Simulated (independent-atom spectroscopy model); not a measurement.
**X-ray reflectivity of NiO / GaN**

Calculated: specular X-ray reflectivity by Parratt recursion with Névot-Croce roughness and Henke factors; no beam divergence or background; θ is the grazing angle of incidence, not 2θ. Photon energy 6930.3 eV; layers from the top.

```
layer  density (g/cm³)  thickness (nm)  roughness of its top (nm)
  NiO             6.13            17.9                       0.13
  GaN             6.15       substrate                       0.98
```

```csv
θ (°),log₁₀ R
0.1,0.00
0.15,-0.01
0.2,-0.01
0.25,-0.01
0.3,-0.02
0.35,-0.03
0.4,-0.21
0.45,-0.85
0.5,-1.24
0.55,-1.44
0.6,-1.64
0.65,-1.86
0.7,-2.04
0.75,-2.16
0.8,-2.27
0.85,-2.40
0.9,-2.54
0.95,-2.65
1,-2.73
1.05,-2.81
1.1,-2.90
1.15,-3.00
1.2,-3.09
1.25,-3.16
1.3,-3.22
1.35,-3.28
1.4,-3.36
1.45,-3.43
1.5,-3.49
1.55,-3.55
1.6,-3.60
1.65,-3.66
1.7,-3.72
1.75,-3.78
1.8,-3.83
1.85,-3.87
1.9,-3.92
1.95,-3.97
2,-4.02
2.05,-4.07
```

The reflectivity stays below one half from 0.45° on. Away from its ends the grid shows no minima deeper than 0.02 in log₁₀ R, and log₁₀ R is -4.1 at 2.05°.
